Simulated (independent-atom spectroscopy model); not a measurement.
Model calculation of the refractive index n = 1 − δ + i β from Henke atomic scattering factors, independent atoms; the tables cover 30 eV to 30 keV.

The intended calculation: YCoC, density 5.835 g/cm³, photon energy 8047.8 eV.

Q: This was typed. What does the program do?

```yaml
formula: YCoC
density: -5.835   # g/cm3
photon_energy: 8047.8   # eV
```

A: It refuses the input: density must be positive. The density has a minus sign. The sound input gives δ = 1.623e-05 and β = 1.329e-06.
